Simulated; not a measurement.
**Is this HfF₅ stable against decomposition?**

Theory: DFT PBE, scalar-relativistic, plane waves, PAW. All cells share a 420 eV cutoff and Γ-centred k meshes spaced at most about 0.3 Å⁻¹ (about 0.25 or finer for metals, 2π included). No spin polarisation.

Formation energies are uncorrected and refer to the elements' standard structures at the same level (F₂ as a molecule).

Temperature and zero-point effects are left out. Spin–orbit coupling, which can matter for Hf, is left out. In HfF5 P-62m an odd number of electrons in the primitive cell allows no gap without spin; a larger cell or a magnetic state could open one. A magnetic state wasn't ruled out in cells without spin, among them HfF5 P-62m.

The competitors are the elements and 1 reference phase of this chemical system (from databases or known types: HfF4), relaxed at the same level; other known phases may be missing.

The candidate was reached from: MgCd5 type (P-62m).

```
CELL_PARAMETERS angstrom
4.45699 0.00000 0.00000
-2.22850 3.85987 0.00000
0.00000 0.00000 3.52018
ATOMIC_POSITIONS crystal
Hf 0.00000 0.00000 0.50000
F 0.00000 0.28968 0.00000
F 0.71032 0.71032 0.00000
F 0.28968 0.00000 0.00000
F 0.66667 0.33333 0.50000
F 0.33333 0.66667 0.50000
```

The lowest competing mixture at this composition:

| phase | space group | source | share of atoms | ΔE_f (eV/atom) |
| --- | --- | --- | --- | --- |
| F₂ gas | - | element | 0.1667 | 0.000 |
| HfF4 | C2/c (No. 15) | Materials Project | 0.8333 | -3.710 |

Question: What are the hull's energy here, the candidate's formation energy and its margin?

Answer: The hull lies at -3.092 eV/atom, the weighted sum of the last column. The candidate has -2.486 eV/atom, which is 0.61 eV/atom above it. The candidate matches no cell in the subsets of the Crystallography Open Database and the Materials Project at hand. Such a cell could exist only far from equilibrium.
